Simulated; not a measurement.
C9H8CdF6N4O2Si in space group P4/mmm (No. 123; Pearson symbol tP31) under volume change, DFT-PBE+D3(BJ) with PAW potentials, shape and atoms relaxed at each volume.

```tsv
V (Å³/atom)	E − E(relaxed) (meV/atom)	P (GPa)	gap on the k-mesh (eV)
12.912	…	…	…
13.337	4.3	1.74	2.28
13.763	1.0	0.77	2.40
14.189	0.0	0.00	2.52
14.614	0.9	-0.64	2.62
15.040	3.3	-1.15	2.72
15.466	…	…	…
```

**Question.** What belongs in the gaps?

**Answer.** 
- 15.466, E − E(relaxed) (meV/atom): 6.9
- 15.466, P (GPa): -1.55
- 15.466, gap on the k-mesh (eV): 2.81
- 12.912, E − E(relaxed) (meV/atom): 10.4
- 12.912, P (GPa): 2.88
- 12.912, gap on the k-mesh (eV): 2.14

**Question.** What does a third-order Birch–Murnaghan fit give for V₀, B₀ and B′?

**Answer.** V₀ = 14.19 Å³/atom, B₀ = 23.3 GPa, B′ = 5.8.

**Question.** How does the gap respond to pressure near equilibrium?

**Answer.** dE_g/d ln V ≈ 3.7 eV, so dE_g/dP = −(dE_g/d ln V)/B₀ ≈ -160 meV/GPa (for the gap sampled on this mesh).

A generated cell of the porous framework SIFSIX-3-Cd, Cd(pyrazine)2(SiF6), with one CO2 molecule a cell; neither database checked (COD, Materials Project) lists it. Whether it is the stable phase at ambient conditions was not checked. The PBE+D3(BJ) relaxation kept the symmetry of its start; its stability against distortions is not shown here. Spin–orbit coupling is left out wherever it is not named.

Potentials: the later of the program's two PAW sets.
